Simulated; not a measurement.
**Does relaxation matter for the field gradients of PbS with hydrogen replacing S?**

Start: a supercell of PbS (rock salt type, Fm-3m) built from a COD entry (the entry's cell lengths or inner coordinates differ somewhat from later room-temperature determinations), with all atoms left at the host's positions.

```
Pb H S
1.0
     0.00000    8.89725    8.89725
     8.89725    0.00000    8.89725
     8.89725    8.89725    0.00000
Pb H S
27 1 26
Direct
  0.00000 0.00000 0.00000
  0.00000 0.00000 0.33333
  0.00000 0.00000 0.66667
  0.00000 0.33333 0.00000
  0.00000 0.33333 0.33333
  0.00000 0.33333 0.66667
  0.00000 0.66667 0.00000
  0.00000 0.66667 0.33333
  0.00000 0.66667 0.66667
  0.33333 0.00000 0.00000
  0.33333 0.00000 0.33333
  0.33333 0.00000 0.66667
  0.33333 0.33333 0.00000
  0.33333 0.33333 0.33333
  0.33333 0.33333 0.66667
  0.33333 0.66667 0.00000
  0.33333 0.66667 0.33333
  0.33333 0.66667 0.66667
  0.66667 0.00000 0.00000
  0.66667 0.00000 0.33333
  0.66667 0.00000 0.66667
  0.66667 0.33333 0.00000
  0.66667 0.33333 0.33333
  0.66667 0.33333 0.66667
  0.66667 0.66667 0.00000
  0.66667 0.66667 0.33333
  0.66667 0.66667 0.66667
  0.16667 0.16667 0.16667
  0.16667 0.16667 0.50000
  0.16667 0.16667 0.83333
  0.16667 0.50000 0.16667
  0.16667 0.50000 0.50000
  0.16667 0.50000 0.83333
  0.16667 0.83333 0.16667
  0.16667 0.83333 0.50000
  0.16667 0.83333 0.83333
  0.50000 0.16667 0.16667
  0.50000 0.16667 0.50000
  0.50000 0.16667 0.83333
  0.50000 0.50000 0.16667
  0.50000 0.50000 0.50000
  0.50000 0.50000 0.83333
  0.50000 0.83333 0.16667
  0.50000 0.83333 0.50000
  0.50000 0.83333 0.83333
  0.83333 0.16667 0.16667
  0.83333 0.16667 0.50000
  0.83333 0.16667 0.83333
  0.83333 0.50000 0.16667
  0.83333 0.50000 0.50000
  0.83333 0.50000 0.83333
  0.83333 0.83333 0.16667
  0.83333 0.83333 0.50000
  0.83333 0.83333 0.83333
```

Sites (sets of like atoms) are named by element and the number of their first atom in this list.

Level of theory: DFT, PBE, plane waves and PAW, scalar-relativistic, 420 eV cutoff, Γ-centred 2×2×2 k-points, Fermi–Dirac smearing 0.01 eV, cell charge +1.

The largest force at the start is 0.22 eV/Å. Relaxing the ions at fixed cell moves them by 0.045 Å at most (atom 45, S) and 0.021 Å rms.

```
site  atom  moved (Å)  first shell before    first shell after  V_zz before (10²¹ V/m²)  η before
 Pb1     1      0.012       6 S at 2.97 Å   6 S at 2.96–2.97 Å                    0.008      0.00
 Pb2     2      0.006       5 S at 2.97 Å   5 S at 2.93–2.95 Å                    12.30      0.00
 Pb6     6      0.019       6 S at 2.97 Å   6 S at 2.96–2.98 Å                    -2.07      0.22
   H    28      0.000      6 Pb at 2.97 Å       6 Pb at 2.96 Å                     0.00         –
 S29    29      0.021      6 Pb at 2.97 Å  6 Pb at 2.95–2.97 Å                     0.60      0.87
 S32    32      0.009      6 Pb at 2.97 Å       6 Pb at 2.96 Å                    0.027      0.00
 S42    42      0.045      6 Pb at 2.97 Å  6 Pb at 2.93–3.01 Å                     1.34      0.00
```

Task: What are V_zz and η after the relaxation?

Result: 

```json
{"site": "Pb1", "atom": "1", "V_zz after": "-0.16", "η after": "0.00", "change of V_zz": "-0.17"}
{"site": "Pb2", "atom": "2", "V_zz after": "10.73", "η after": "0.00", "change of V_zz": "-1.57"}
{"site": "Pb6", "atom": "6", "V_zz after": "-1.95", "η after": "0.29", "change of V_zz": "+0.12"}
{"site": "H", "atom": "28", "V_zz after": "0.00", "η after": "–", "change of V_zz": "0.00"}
{"site": "S29", "atom": "29", "V_zz after": "-0.50", "η after": "0.70", "change of V_zz": "–"}
{"site": "S32", "atom": "32", "V_zz after": "-0.027", "η after": "0.00", "change of V_zz": "-0.05"}
{"site": "S42", "atom": "42", "V_zz after": "1.48", "η after": "0.00", "change of V_zz": "+0.14"}
```

The largest change of V_zz along a kept axis is on Pb2, from 12.30 to 10.73. In per cent, |V_zz| changes by -13 to -6 on Pb, +10 on S (all sites that start above 0.5, bar those whose gradient vanishes or changes sign or whose main axis turns by over 40°). On Pb6 V_xx and V_yy change places (or their axes turn by over 50°), so the two values of η hide a larger change. V_zz changes sign on S32 (same axis). On S29 the largest principal value lies along another axis in the second run, so the two V_zz can't be compared directly. Other sites without a gradient aren't listed.

The defect repeats with the cell of 54 atoms, so it feels its images: sites between two images don't show the values beside a lone defect, and zeros or small values of η there can come from the images' arrangement. A uniform background compensates the cell's charge. Spin–orbit coupling is left out, which by the program's warning shifts gradients at and beside heavy atoms such as Pb by some per cent, and by up to a factor of two.
Before: With a gap of 0.5 eV on this mesh, small gradients can still move by 0.1 × 10²¹ V/m² or more as the k-mesh gets denser. The neighbours have not yet relaxed around the defect (largest force 0.22 eV/Å), so a real crystal will differ.
After: The relaxation keeps the site symmetry m-3m of the start, so the impurity can't leave its site; a start off the site could end lower. With a gap of 0.6 eV on this mesh, small gradients can still move by 0.1 × 10²¹ V/m² or more as the k-mesh gets denser.

Run times: of two timed runs behind this (inputs of 54 atoms), the shorter took 43 s of wall time and the longer 98 s, on 4 threads of Arm Neoverse V2. Launch command: `dft run input.yaml --threads 4 --pin off --max-ram 8192MiB --backend cpu --events-out ev --progress --plain --runs-dir out`. The machines were shared, so the times are rough. The program was a development build.
